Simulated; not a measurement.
## Calculated with an electronic-structure code: CsB3H3, relaxation

Input:

```yaml
crystal:
  lattice:
    - [0.07140741, 4.57564657, 4.81315099]
    - [4.70016473, 0.08625527, 4.79830312]
    - [4.83555663, 4.69619061, -0.04913662]
  atoms:
    - { symbol: Cs, position: [0.241367, 0.259155, 0.239497] }
    - { symbol: Cs, position: [0.754543, 0.767427, 0.718407] }
    - { symbol: H, position: [0.782688, 0.240268, 0.24116] }
    - { symbol: H, position: [0.224649, 0.756997, 0.253569] }
    - { symbol: H, position: [0.225189, 0.755134, 0.771145] }
    - { symbol: H, position: [0.747878, 0.256673, 0.761151] }
    - { symbol: H, position: [0.253605, 0.228068, 0.754591] }
    - { symbol: H, position: [0.760914, 0.742008, 0.257004] }
    - { symbol: B, position: [0.868953, 0.12896, 0.128096] }
    - { symbol: B, position: [0.131432, 0.889046, 0.095098] }
    - { symbol: B, position: [0.103199, 0.882863, 0.882849] }
    - { symbol: B, position: [0.897639, 0.10704, 0.883796] }
    - { symbol: B, position: [0.100515, 0.124648, 0.865939] }
    - { symbol: B, position: [0.863582, 0.882483, 0.130657] }
kpoints:
  mp_grid: { grid: [4, 4, 3], shift: [0.0, 0.0, 0.5] }
magnetization:
  spin_polarized: false
scf:
  occupations: { method: fermi_dirac }
  lower_state_search: "off"
hamiltonian:
  pseudopotentials: { kind: paw }
  xc: pbesol
basis:
  ecutwfc: 420
  fft_grid_basis: typed
relax:
  max_steps: 40
  cell: { p_target: 0.0 }
output:
  forces: true
  stress: true
  eigenvalues: true
  populations: true
  elf: true
  write_potential: true
  volumetric_format: npy
  dos:
    e_range: [-12, 8]
    de: 0.05
    projected: { site_lists: { B: [B], Cs: [Cs], H: [H] } }
  bader: false
checkpoint:
  read: saved_state
```

Launch command:

```bash
dft run input.yaml --threads 2 --pin off --max-ram 2560MiB --backend cpu --events-out ev --progress --plain --runs-dir out
```

Origin of the cell: a known structure type with other elements, at an estimated volume, so it need not be a known compound.

The smearing width isn't typed, so it takes its default of 0.1 eV.

The saved state is a converged single point of the same cell.

Steps («new basis» is an SCF on plane waves selected anew at the same cell):

```csv
step,ΔF (meV/atom),max force component (eV/Å),P (GPa),volume (Å³),SCF iterations,step was
1,0.0,16.458,13.46,209.85,5,accepted
2,-215.3,8.432,7.07,203.66,7,accepted
3,-298.6,2.084,1.04,216.18,7,accepted
4,-307.9,0.487,0.19,212.59,6,accepted
5,-310.1,0.008,-0.04,210.69,6,accepted
6,-310.1,0.005,0.00,210.24,6,accepted
7,-310.2,0.005,0.00,210.14,7,accepted
8,-310.2,0.007,0.00,210.12,8,accepted
9,-310.3,0.006,0.00,210.12,5,new basis
10,-310.3,0.001,0.00,210.16,6,accepted
11,-310.3,0.001,0.00,210.16,4,new basis
```

The starting structure.

Space group P1 (No. 1); the run's cell has a = 6.641 Å, b = 6.717 Å, c = 6.741 Å, α = 59.62°, β = 61.16°, γ = 57.72°. Shortest distances: B–H 1.08 Å, B–B 1.36 Å, H–H 2.99 Å, Cs–H 3.11 Å, B–Cs 3.40 Å.

After:

Space group C2/m (No. 12); the run's cell has a = 6.672 Å, b = 6.676 Å, c = 6.677 Å, α = 59.98°, β = 60.05°, γ = 59.89°. Shortest distances: B–H 1.22 Å, B–B 1.72 Å, H–H 3.22 Å, Cs–H 3.33 Å, B–Cs 3.52 Å.

```yaml
crystal:
  lattice:
    - [0.00406, 4.71219, 4.72312]
    - [4.71843, 0.00412, 4.72304]
    - [4.72447, 4.71819, -0.00191]
  atoms:
    - { symbol: Cs, position: [0.24658, 0.25113, 0.24923] }
    - { symbol: Cs, position: [0.74715, 0.75185, 0.74833] }
    - { symbol: H, position: [0.73864, 0.25972, 0.25644] }
    - { symbol: H, position: [0.25569, 0.74298, 0.25657] }
    - { symbol: H, position: [0.25510, 0.74324, 0.74113] }
    - { symbol: H, position: [0.73804, 0.25999, 0.74100] }
    - { symbol: H, position: [0.25441, 0.25931, 0.74118] }
    - { symbol: H, position: [0.73933, 0.74365, 0.25638] }
    - { symbol: B, position: [0.86755, 0.13081, 0.12786] }
    - { symbol: B, position: [0.12648, 0.87201, 0.12794] }
    - { symbol: B, position: [0.12619, 0.87216, 0.86971] }
    - { symbol: B, position: [0.86725, 0.13096, 0.86962] }
    - { symbol: B, position: [0.12586, 0.13062, 0.86975] }
    - { symbol: B, position: [0.86788, 0.87235, 0.12781] }
```

```yaml
Free_energy_lowered_by: 310.3 meV/atom
Volume_change: 0.15 %
Final_pressure: 0.00 GPa
Relaxation_steps_listed: 11
```

Caveats: the given cell is far from equilibrium, with atoms too close or a volume far off.

It ran for 2.4 min on 2 threads of Arm Neoverse V1, on a shared host, peak memory 0.54 GiB, from a saved density.
